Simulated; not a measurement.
Method: r²SCAN, scalar-relativistic; no spin polarisation; PAW, 600 eV, 10×10×10 k-mesh, Gaussian smearing of 0.05 eV; PAW files: the program's generated set soft_2.

The calculation on XP, where X is one element, gave:

| Property | Result |
| --- | --- |
| Space group | Fm-3m (No. 225) |
| Conventional cell | a = 6.313 Å, b = 6.313 Å, c = 6.313 Å, α = 90.00°, β = 90.00°, γ = 90.00° |
| Volume | 31.45 Å³/atom |
| Band gap | 0.39 eV |
| Smallest direct gap | 0.51 eV |
| Bader charges | X 1.89; P -1.89 e |
| f electrons (orthogonalised atomic orbitals) | X 0.43 |
| Formation energy from the elements (0 K, uncorrected) | -1.75 eV/atom |
| Bulk modulus (Birch–Murnaghan) | 70 GPa |
| Pressure derivative B0′ | 4.1 |
| Shear modulus (Hill) | 44 GPa |
| Young's modulus | 110 GPa |
| Poisson's ratio | 0.24 |
| Elastically stable | yes |

Sites: X on 4b, P on 4a.

Which element is X?
A. Th
B. Fr
C. Ac
D. Ra

C. X is Ac, so the compound is AcP.

The structure was built from a prototype; whether the compound forms in it isn't claimed.

No spin–orbit coupling, a notable omission for heavy elements.

Wall-clock times with 2 atoms in the input, where recorded: r2SCAN fixed-volume relaxation (5 runs), 66 to 73 s each; r2SCAN single point, 1.9 min; r2SCAN elastic-constant run, 5.6 min. They ran on 2 threads (processor not recorded). This isn't a like-for-like benchmark. The program was a development build.
